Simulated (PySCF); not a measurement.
## What different calculations give for CH4Cl2NTa (SMILES [CH3][Ta](=[NH])([Cl])[Cl])

**Molecular properties.** Dipole moment: 1.36 D (CAM-B3LYP/def2-TZVP, PySCF) [1]. Dipole moment: 1.38 D (PBE/def2-TZVP, PySCF) [1]. Highest occupied level: -9.57 eV (CAM-B3LYP/def2-TZVP, PySCF) [1]. Highest occupied level: -6.90 eV (PBE/def2-TZVP, PySCF) [1]. Mean static polarisability: 82.3 bohr³ (CAM-B3LYP/def2-TZVP, PySCF) [1]. Mean static polarisability: 86.5 bohr³ (PBE/def2-TZVP, PySCF) [1]. Orbital gap: 8.63 eV (CAM-B3LYP/def2-TZVP, PySCF) [1]. Orbital gap: 4.00 eV (PBE/def2-TZVP, PySCF) [1].

[1] gas phase, geometry PBE0-D3(BJ)/def2-SVP.

Each value carries the errors of the level beside it; levels differ from row to row.
